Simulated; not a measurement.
A starting guess for Al₂O₃:

```xyz
10
Lattice="2.3791 1.3736 4.3299 -2.3791 1.3736 4.3299 0.0000 -2.7471 4.3299" Properties=species:S:1:pos:R:3 pbc="T T T"
Al     0.0000     0.0000     4.5761
Al     0.0000     0.0000     1.9187
Al     0.0000     0.0000     8.4136
Al     0.0000     0.0000    11.0710
O     -0.9221     1.3736     7.5773
O     -0.7285    -1.4853     7.5773
O      1.6506     0.1118     7.5773
O      0.9221    -1.3736     5.4124
O      0.7285     1.4853     5.4124
O     -1.6506    -0.1118     5.4124
```

Q: What pressure and largest force component does PBEsol (plane waves, PAW) find here?

A: 2.1 GPa and 0.07 eV/Å.

Q: Cell and atoms are relaxed under the start's symmetry. What changes?

A: The volume grows by 0.9 % and the energy changes by -1 meV/atom; space group R-3c. Structure at the end of this first relaxation, on a 6×6×6 k-mesh:
```xyz
10
Lattice="2.3868 1.3780 4.3385 -2.3868 1.3780 4.3385 0.0000 -2.7560 4.3385" Properties=species:S:1:pos:R:3 pbc="T T T"
Al     0.0000     0.0000     4.5822
Al     0.0000     0.0000     1.9256
Al     0.0000     0.0000     8.4334
Al     0.0000     0.0000    11.0900
O     -0.9266     1.3780     7.5924
O     -0.7301    -1.4915     7.5924
O      1.6567     0.1134     7.5924
O      0.9266    -1.3780     5.4232
O      0.7301     1.4915     5.4232
O     -1.6567    -0.1134     5.4232
```

Symmetry was held in the PBEsol relaxation.

Potentials: the later of the program's two PAW sets.
